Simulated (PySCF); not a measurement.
C3H4ClF (SMILES C/C=C(\F)Cl): values from several kinds of calculation

```csv
quantity,value,level,conditions
dipole moment,1.60 D,"PBE/def2-TZVP, PySCF",[1]
dipole moment,1.77 D,"ωB97X/def2-TZVP, PySCF",[1]
highest occupied level,-5.97 eV,"PBE/def2-TZVP, PySCF",[1]
highest occupied level,-9.52 eV,"ωB97X/def2-TZVP, PySCF",[1]
mean static polarisability,51.8 bohr³,"PBE/def2-TZVP, PySCF",[1]
mean static polarisability,49.9 bohr³,"ωB97X/def2-TZVP, PySCF",[1]
orbital gap,5.15 eV,"PBE/def2-TZVP, PySCF",[1]
orbital gap,11.92 eV,"ωB97X/def2-TZVP, PySCF",[1]
```

[1] gas phase, geometry B3LYP-D3(BJ)/def2-SVP.

Levels differ between rows, so values are not all on one footing.
